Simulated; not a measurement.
Input:

ZnS:
```cif
data_SZn
_chemical_formula_sum 'Zn1 S1'
_space_group_name_H-M_alt 'P 1'
_space_group_IT_number 1
_cell_length_a 3.55922
_cell_length_b 3.55922
_cell_length_c 3.55922
_cell_angle_alpha 60.000
_cell_angle_beta 60.000
_cell_angle_gamma 60.000
loop_
_space_group_symop_operation_xyz
  'x, y, z'
loop_
_atom_site_label
_atom_site_type_symbol
_atom_site_fract_x
_atom_site_fract_y
_atom_site_fract_z
_atom_site_occupancy
Zn1 Zn 0.50000 0.50000 0.50000 1
S1 S 0.00000 0.00000 0.00000 1
```

This is the PBE+D3(BJ)-relaxed structure.

Question: All from DFT-PBE+D3(BJ) with PAW potentials, unless another level is named. Give the electronic character.

Answer: metallic (no gap).

Question: Predict the formation energy from the elements (no fitted shifts).

Answer: -0.57 eV/atom.

Question: What about the density of states at the Fermi level?

Answer: 0.10 states/eV per atom (mean over ±0.08 eV).

Space group Fm-3m (rock salt). This is a known high-pressure phase of the composition, computed here at zero pressure and temperature. The PBE+D3(BJ) relaxation kept the symmetry of its start; its stability against distortions is not shown here. The references are the lowest solids computed at this level, not always the standard phases.

Potentials: the earlier of the program's two PAW sets.
